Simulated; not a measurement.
**Question.** Monolayer Ti$_{2}$CF$_{2}$ (M2XT2 MXene (fcc sites)-type, P-3m1 in the vacuum cell, 5 atoms) is relaxed with PBE (plane waves, PAW). What in-plane lattice and thickness result?

**Answer.** a = 3.055 Å; 4.78 Å between the outermost nuclei.

Electronic character: metallic. Work function: 4.80 eV. Highest zone-centre frequency: 675 cm^-1. Dynamical stability at Γ: no clearly imaginary mode.

The layer was typed in or built on a layer type; whether it exists free-standing was not checked. Symmetry was held in the PBE relaxation. No spin polarisation was allowed. Without spin polarisation and U, an open-shell compound can come out a false metal. As this level gives no gap, phonon frequencies hold no LO–TO term and depend on the k-mesh and smearing (Fermi–Dirac, 0.1 eV here).

Potentials: the later of the program's two PAW sets.
